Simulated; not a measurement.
## SrSi2Pd2 under strain

Method: DFT PBEsol, scalar-relativistic, plane waves, PAW. (420 eV cutoff, 8×8×4 k-mesh, Gaussian smearing of 0.10 eV, no spin polarisation)

Reference structure (relaxed):

```yaml
crystal:
  lattice:
    - [4.26504, 0.00000, 0.00000]
    - [0.00000, 4.26504, 0.00000]
    - [0.00000, 0.00000, 9.93702]
  atoms:
    - { symbol: Sr, position: [0.00000, 0.00000, 0.00000] }
    - { symbol: Sr, position: [0.50000, 0.50000, 0.50000] }
    - { symbol: Si, position: [0.00000, 0.00000, 0.37359] }
    - { symbol: Si, position: [0.50000, 0.50000, 0.12641] }
    - { symbol: Si, position: [0.50000, 0.50000, 0.87359] }
    - { symbol: Si, position: [0.00000, 0.00000, 0.62641] }
    - { symbol: Pd, position: [0.00000, 0.50000, 0.25000] }
    - { symbol: Pd, position: [0.50000, 0.00000, 0.25000] }
    - { symbol: Pd, position: [0.50000, 0.00000, 0.75000] }
    - { symbol: Pd, position: [0.00000, 0.50000, 0.75000] }
```

Deformation: biaxial strain in the a-b plane, with the length and tilt of c and the atoms relaxed, all within the symmetry that the strain leaves. Energies are extrapolated to zero smearing. Stress is positive in compression, on the Cartesian axes of the cell above.

| strain (%) | ΔE (meV/atom) | a (Å) | b (Å) | c (Å) | σxx (GPa) | σyy (GPa) | σzz (GPa) |
| --- | --- | --- | --- | --- | --- | --- | --- |
| -6.0 | 65.5 | 4.009 | 4.009 | 10.630 | 9.70 | 9.70 | 0.00 |
| -4.0 | 29.4 | 4.094 | 4.094 | 10.366 | 6.41 | 6.41 | 0.00 |
| -2.0 | 7.2 | 4.180 | 4.180 | 10.131 | 3.33 | 3.33 | 0.00 |
| +0.0 | 0.0 | 4.265 | 4.265 | 9.937 | 0.03 | 0.03 | 0.01 |
| +2.0 | 6.1 | 4.350 | 4.350 | 9.734 | -2.75 | -2.75 | 0.00 |
| +4.0 | 24.2 | 4.436 | 4.436 | 9.524 | -4.93 | -4.93 | 0.00 |
| +6.0 | 49.2 | 4.521 | 4.521 | 9.292 | -6.34 | -6.34 | 0.01 |

Wall times with 10 atoms in the input, where recorded: PBEsol single point, 34 s; PBEsol cell relaxation (6 runs), 3.2 to 4 min each. They ran on one thread of Arm Neoverse V1. Launch command: `dft run input.yaml --threads 1 --pin off --max-ram 2560MiB --backend cpu --events-out ev --progress --plain --runs-dir out`. This isn't a like-for-like benchmark. The hosts were shared, so the times are rough. The program was a development build.
